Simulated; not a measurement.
Given:

YB2:
```
CELL_PARAMETERS angstrom
     -1.40722     1.40722     4.55583
      1.40722    -1.40722     4.55583
      1.40722     1.40722    -4.55583
ATOMIC_POSITIONS crystal
  Y  0.00000 0.00000 0.00000
  B  0.28494 0.28494 0.00000
  B  0.71506 0.71506 0.00000
```

This is the PBEsol-relaxed structure.

Question: All from the unnamed program at the PBEsol level (PAW), unless another level is named. Predict the bulk modulus (Birch–Murnaghan fit).

Answer: 1280 kbar.

Question: Next, the highest zone-centre frequency?

Answer: 521 cm⁻¹.

Space group I4/mmm (MoSi2 or CaC2 type). A made-up cell: these elements were put on the sites of a structure type; neither database checked (COD, Materials Project) lists it. COD files the formula under space group No. 191, so this cell is another polymorph or a model. Whether it is the stable phase at ambient conditions was not checked. The cell was relaxed with PBEsol under the symmetry of its start. At this level the phase is dynamically unstable (imaginary phonons). The run is not spin-polarised. As this level gives no gap, phonon frequencies hold no LO–TO term and depend on the k-mesh and smearing (Fermi–Dirac, 0.1 eV here).

Potentials: the earlier of the program's two PAW sets. The files were generated under PBE; for other functionals the program regenerates the frozen cores, and for LDA and PBEsol the local potential too.
